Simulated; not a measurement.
**Relaxation of SrGaSi**

All numbers below come from an electronic-structure code, DFT PBEsol, scalar-relativistic, plane waves, PAW. Settings: 420 eV cutoff, 12×12×10 k-mesh, Gaussian smearing of 0.10 eV, no spin polarisation.

What was changed: biaxial strain in the a-b plane, c and atoms relaxed: +6.0 %.

Command:

```bash
dft run input.yaml --threads 1 --pin off --max-ram 1331MiB --backend cpu --events-out ev --progress --plain --runs-dir out
```

Input:

```yaml
crystal:
  lattice:
    - [4.414595871, 0.0, 0.0]
    - [-2.2072979355, 3.8231521718, 0.0]
    - [0.0, 0.0, 4.4607354249]
  atoms:
    - { symbol: Sr, position: [0.0, 0.0, 0.0] }
    - { symbol: Ga, position: [0.3333333333, 0.6666666667, 0.5] }
    - { symbol: Si, position: [0.6666666667, 0.3333333333, 0.5] }
basis:
  ecutwfc: 420
kpoints:
  mp_grid: { grid: [12, 12, 10] }
hamiltonian:
  xc: pbesol
scf:
  occupations: { method: gaussian, width: 0.1 }
output:
  forces: true
  stress: true
  eigenvalues: true
relax:
  adjacent_minimum: "off"
  f_tol: 0.008
  max_steps: 40
  cell: { stress_tol: 0.015, fix: [a, b, gamma] }
```

F is the free energy. Steps run on the plane waves of an earlier cell, but the last one, and at times one on the way, on a freshly chosen basis, so a repeated geometry can differ a little in energy. The held parts of the cell keep their stress, so P needn't end at zero.

Steps:

```csv
step,F − F(1) (eV),largest force component (eV/Å),V (Å³/atom),P (GPa)
1,0.0000,0.000,25.096,-4.58
2,-0.0002,0.000,25.178,-4.68
3,-0.0002,0.000,25.186,-4.69
4,-0.0002,0.000,25.186,-4.69
```

Relaxed structure:

```
CELL_PARAMETERS angstrom
4.41460 0.00000 0.00000
-2.20730 3.82315 0.00000
0.00000 0.00000 4.47681
ATOMIC_POSITIONS crystal
Sr 0.00000 0.00000 0.00000
Ga 0.33333 0.66667 0.50000
Si 0.66667 0.33333 0.50000
```

It takes space group P-6m2 (No. 187, hexagonal). Conventional cell: a = 4.415 Å, b = 4.415 Å, c = 4.477 Å, α = 90.00°, β = 90.00°, γ = 120.00°. Around Sr (site symmetry -6m2) lie 6 Ga at 3.39 Å and 6 Si at 3.39 Å. Ga (site symmetry -6m2) is surrounded by 3 Si at 2.55 Å. Si (site symmetry -6m2) has 3 Ga at 2.55 Å as nearest neighbours.

The run converged. The run took about 90 core-seconds.